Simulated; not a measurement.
HfO₂:
```cif
data_Hf4O8
_chemical_formula_sum 'Hf4 O8'
_space_group_name_H-M_alt 'Pca21'
_space_group_IT_number 29
_space_group_name_Hall 'P 2c -2ac'
_cell_length_a 5.29431
_cell_length_b 5.06971
_cell_length_c 5.10177
_cell_angle_alpha 90.000
_cell_angle_beta 90.000
_cell_angle_gamma 90.000
loop_
_space_group_symop_operation_xyz
  'x, y, z'
  '-x, -y, z+1/2'
  '-x+1/2, y, z+1/2'
  'x+1/2, -y, z'
loop_
_atom_site_label
_atom_site_type_symbol
_atom_site_symmetry_multiplicity
_atom_site_Wyckoff_symbol
_atom_site_fract_x
_atom_site_fract_y
_atom_site_fract_z
_atom_site_occupancy
Hf1 Hf 4 a 0.03259 0.26629 0.24001 1
O1 O 4 a 0.36543 0.06761 0.38316 1
O2 O 4 a 0.22923 0.53722 0.48983 1
```

Relaxed at zero pressure with PBE (plane waves, PAW).

Task: The volume is lowered by 9 % and shape and atoms relax at that volume. What pressure results, and how do the axes share the change?

Result: 22.5 GPa; a -2.6 %, b -2.9 %, c -3.8 %; the energy rises by 68 meV/atom.

Task: The gap sampled on the k-mesh is 4.39 eV before. And after?

Result: 4.68 eV.

Task: Give the new structure.

Result: 
Space group Pca2₁ (No. 29); a = 5.155 Å, b = 4.923 Å, c = 4.910 Å, α = 90.00°, β = 90.00°, γ = 90.00°

| atom | site | symmetry | x | y | z |
|---|---|---|---|---|---|
| Hf | 4a | 1 | 0.0338 | 0.2698 | 0.2509 |
| O | 4a | 1 | 0.3828 | 0.0883 | 0.3613 |
| O | 4a | 1 | 0.2562 | 0.5498 | 0.0009 |

The phase is kept; no other phase was compared at this pressure.

Space group Pca2_1. The cell was relaxed with PBE under the symmetry of its start. The run is not spin-polarised. Spin–orbit coupling is left out wherever it is not named.

Potentials: the earlier of the program's two PAW sets.
